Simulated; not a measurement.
An ordered 4-atom cell of AgScSe2 on the rocksalt lattice (R-3m) at its r2SCAN geometry, run in a plane-wave code at 2 levels of theory. The cell comes from a prototype generator: it can be a known phase or a hypothetical one. Spin polarisation is off.

The LDA input:
```yaml
crystal:
  lattice:
    - [1.9653840226, 1.1347149945, 6.5820860883]
    - [-1.9653840226, 1.1347149945, 6.5820860883]
    - [0.0, -2.269429989, 6.5820860883]
  atoms:
    - { symbol: Ag, position: [1.0, 0.0, 0.0] }
    - { symbol: Sc, position: [0.5, 0.5, 0.5] }
    - { symbol: Se, position: [0.2433847331, 0.2433847331, 0.2433847331] }
    - { symbol: Se, position: [0.7566152669, 0.7566152669, 0.7566152669] }
kpoints:
  mp_grid: { grid: [8, 8, 8] }
  band_path:
    path:
      - [0.0, 0.0, 0.0]
      - [0.5, 0.5, 0.5]
      - [0.8135201065, 0.1864798935, 0.5]
      - [0.5, -0.1864798935, 0.1864798935]
      - [0.5, 0.0, 0.0]
      - [0.3432399468, -0.3432399468, 0.0]
      - [0.6567600532, 0.0, 0.3432399468]
      - [0.5, 0.0, 0.5]
      - [0.0, 0.5, 0.5]
    npoints: 1
hamiltonian:
  xc: lda
scf:
  occupations: { method: fixed }
  n_extra_bands: 5
output:
  forces: true
  stress: true
  eigenvalues: true
  write_density: true
  write_potential: true
  elf: true
  volumetric_format: npy
```

Main results, then, where recorded, the levels near the gap in eV from the Fermi energy (columns number the bands from 0), one row a point of the path (Γ, T, H₂, H₀, L, S₀, S₂, F, F):
```
Crystal: 4 atoms, lattice volume = 88.074 Å³
Symmetry: 12 space group operations
Space group: R-3m (ITA 166)
```
```
Basis set: ecut = 420 eV, 1737 PW (Γ), FFT grids on a1−a2, a2, −a2+a3
Bands: 36, of which v1, the nominal top of the filled ones, is band 31 counted from 1 (30 counted from 0)
k-points: 65 of 512
Free energy (F): -20317.705229 eV
Fermi energy:    10.123012 eV
--- Forces (eV/Å), atoms counted from 1 ---
  atom   1  Ag      0.00000      0.00000      0.00000
  atom   2  Sc      0.00000      0.00000      0.00000
  atom   3  Se      0.00000      0.00000      0.09723
  atom   4  Se      0.00000      0.00000    -0.09723
--- Stress (GPa, compression-positive) ---
       -5.066567       0.000000       0.000000
        0.000000      -5.066567       0.000000
        0.000000       0.000000      -5.613110
  P = ⅓ Tr σ = -5.2487 GPa (-52.487 kbar)
```
```tsv
band_28	band_29	band_30	band_31	band_32	band_33
-0.895	-0.674	-0.674	1.357	1.372	1.372
-2.296	0.000	0.000	1.322	1.322	1.623
-2.425	-1.310	-0.963	1.593	1.636	2.172
-2.425	-1.310	-0.963	1.593	1.636	2.172
-2.447	-1.183	-0.836	0.961	2.154	2.276
-2.358	-1.346	-0.995	1.552	1.722	2.132
-2.358	-1.346	-0.995	1.552	1.722	2.132
-2.045	-1.378	-0.883	0.845	1.986	2.177
-2.045	-1.378	-0.883	0.845	1.986	2.177
```

The LDA gap is indirect, 0.84 eV (T to F), below the direct gap of 1.32 eV at T.

r2SCAN. Against the first input these blocks differ (the band path and keys that only write files left aside):
```yaml
hamiltonian:
  xc: r2scan
```

```
Basis set: ecut = 500 eV, 2233 PW (Γ), FFT grids on a1−a3, a2−a3, a3
Bands: 36, of which v1, the nominal top of the filled ones, is band 31 counted from 1 (30 counted from 0)
k-points: 65 of 512
Free energy (F): -20705.787114 eV
Fermi energy:    10.169063 eV
--- Forces (eV/Å), atoms counted from 1 ---
  atom   1  Ag      0.00000      0.00000      0.00000
  atom   2  Sc      0.00000      0.00000      0.00000
  atom   3  Se      0.00000      0.00000    -0.00054
  atom   4  Se      0.00000      0.00000      0.00054
--- Stress (GPa, compression-positive) ---
       -0.004009       0.000000       0.000000
        0.000000      -0.004009       0.000000
        0.000000       0.000000       0.003463
  P = ⅓ Tr σ = -0.0015 GPa (-0.015 kbar)
```
```tsv
band_28	band_29	band_30	band_31	band_32	band_33
-0.880	-0.695	-0.695	1.834	1.834	1.983
-2.327	0.000	0.000	1.784	1.784	2.143
-2.415	-1.260	-0.931	2.124	2.156	2.656
-2.415	-1.260	-0.931	2.124	2.156	2.656
-2.472	-1.122	-0.846	1.424	2.632	2.779
-2.354	-1.290	-0.967	2.085	2.245	2.612
-2.354	-1.290	-0.967	2.085	2.245	2.612
-2.082	-1.358	-0.807	1.304	2.666	2.729
-2.082	-1.358	-0.807	1.304	2.666	2.729
```

With r2SCAN the valence top lies at T and the conduction bottom at F, 1.30 eV higher; the smallest vertical gap, at T, is 1.78 eV. The mean stress is close to zero (0.00 GPa).

Totals of different functionals can't be compared.

The runs are scalar-relativistic, without spin-orbit coupling.

Run times: 5 timed runs behind this (inputs of 4 atoms) took 7.2 to 62 s of wall time each (median 15 s), on 2 threads of Arm Neoverse V2. Among them: LDA single point, 7.2 s; r2SCAN single point, 15 s; r2SCAN relaxation, 62 s. Launch command: `dft run input.yaml --threads 2 --pin off --max-ram 2211MiB --backend cpu --events-out ev --progress --plain --runs-dir out`. This isn't a like-for-like benchmark. The hosts were shared, and the program was a development build.
